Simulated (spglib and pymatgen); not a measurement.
## CoGe in C2/m

Space group C2/m (No. 12); a = 11.626 Å, b = 3.710 Å, c = 4.872 Å, α = 90.00°, β = 99.50°, γ = 90.00°

```json
[
 {"atom": "Co", "site": "2a", "symmetry": "2/m", "x": "0.0000", "y": "0.0000", "z": "0.0000"},
 {"atom": "Co", "site": "2c", "symmetry": "2/m", "x": "0.5000", "y": "0.5000", "z": "0.5000"},
 {"atom": "Co", "site": "4i", "symmetry": "m", "x": "0.1956", "y": "0.0000", "z": "0.3254"},
 {"atom": "Ge", "site": "4i", "symmetry": "m", "x": "0.3163", "y": "0.5000", "z": "0.1817"},
 {"atom": "Ge", "site": "4i", "symmetry": "m", "x": "0.0698", "y": "0.5000", "z": "0.2824"}
]
```

### Question
What layers does a cut along (001) meet, and what is the surface unit cell?

### Answer
Surface mesh 3.710 Å × 6.102 Å, angle 107.7°, area 21.57 Å². The stacking repeats (up to a lateral shift) every 4.805 Å. Layers (atoms within 0.1 Å grouped), per mesh:

```tsv
layer	height (Å)	atoms	gap to next (Å)
1	0.00	Ge	0.48
2	0.48	Ge	0.21
3	0.69	Co	0.84
4	1.53	Co	0.84
5	2.37	Co	0.21
6	2.58	Ge	0.48
7	3.06	Ge	0.87
8	3.93	Co	0.87
```

The structure is the DFT-relaxed one (GGA, GGA+U or r2SCAN) of Materials Project entry mp-21237. Analysis: spglib and pymatgen, 0.01 Å.
